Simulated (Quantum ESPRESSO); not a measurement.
```yaml
crystal:
  lattice:
    - [0.00000, 4.30555, 4.43602]
    - [4.30555, 0.00000, 4.43602]
    - [4.30555, 4.30555, 0.00000]
  atoms:
    - { symbol: K, position: [0.25000, 0.25000, 0.25000] }
    - { symbol: K, position: [0.75000, 0.75000, 0.75000] }
    - { symbol: K, position: [0.50000, 0.50000, 0.50000] }
    - { symbol: Ga, position: [0.00000, 0.00000, 0.00000] }
    - { symbol: F, position: [0.77987, 0.22013, 0.22013] }
    - { symbol: F, position: [0.22013, 0.77987, 0.77987] }
    - { symbol: F, position: [0.22013, 0.77987, 0.22013] }
    - { symbol: F, position: [0.77987, 0.22013, 0.77987] }
    - { symbol: F, position: [0.21789, 0.21789, 0.78211] }
    - { symbol: F, position: [0.78211, 0.78211, 0.21789] }
```
The cell was made here from a computed Materials Project entry: strained by +2 % along the cube axis and by -1 % across it, atoms relaxed (PBE without dispersion, pw.x of a modified build of Quantum ESPRESSO, symmetry kept). The parent is K3GaF6 in Fm-3m; whether this form has been observed was not checked. Stability against distortions was not tested.

A lattice sum over point charges, one formal value an element (K +1, Ga +3, F -1), with no Sternheimer factor, costs far less than a self-consistent run. Taken along the main axis of each site's self-consistent tensor, it gives:

```csv
site,"V along that axis, point charges (a.u.)"
K2 (atom 3),0.004
Ga (atom 4),0.005
"F1 (atoms 5, 6, 7, 8)",0.113
"F2 (atoms 9, 10)",0.101
```

Task: How do the values of PBE PAW (JTH datasets; density from pw.x of Quantum ESPRESSO, gradients reconstructed from it by a script) compare?

Result: 
```json
[
 {"site": "K2", "Vzz, PAW (a.u.)": "0.135", "PAW over point charges": "31"},
 {"site": "Ga", "Vzz, PAW (a.u.)": "0.188", "PAW over point charges": "35"},
 {"site": "F1", "Vzz, PAW (a.u.)": "0.791", "PAW over point charges": "7.0"},
 {"site": "F2", "Vzz, PAW (a.u.)": "0.768", "PAW over point charges": "7.6"}
]
```
  Cores are frozen. Against all-electron runs on small test molecules, this scheme's |Vzz| missed by +10 % on K, −8 % on Ga, −6 to +4 % (−29 % in KF) on F.
